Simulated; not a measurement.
A starting guess for ZrO2:

```xyz
6
Lattice="3.6000 0.0000 0.0000 0.0000 3.6000 0.0000 0.0000 0.0000 5.1800" Properties=species:S:1:pos:R:3 pbc="T T T"
Zr     0.0000     0.0000     0.0000
Zr     1.8000     1.8000     2.5900
O      0.0000     1.8000     1.0531
O      0.0000     1.8000     3.6431
O      1.8000     0.0000     1.5369
O      1.8000     0.0000     4.1269
```

Question: What pressure and largest force component does the unnamed program at the PBE level (PAW) find here?

Answer: 4.5 GPa and 0.06 eV/Å.

Question: Cell and atoms are relaxed under the start's symmetry. What changes?

Answer: The volume grows by 3.2 % and the energy falls by a few meV/atom; space group P4_2/nmc. Structure at the end of this relaxation, on a 7×7×5 k-mesh:
```xyz
6
Lattice="3.6210 0.0000 0.0000 0.0000 3.6210 0.0000 0.0000 0.0000 5.2821" Properties=species:S:1:pos:R:3 pbc="T T T"
Zr     0.0000     0.0000     0.0000
Zr     1.8105     1.8105     2.6411
O      0.0000     1.8105     1.0185
O      0.0000     1.8105     3.6595
O      1.8105     0.0000     1.6226
O      1.8105     0.0000     4.2636
```

This is a known high-temperature phase of the composition, computed here at zero pressure and temperature. The PBE relaxation kept the symmetry of its start; its stability against distortions is not shown here. The run is not spin-polarised.

Potentials: the later of the program's two PAW sets.
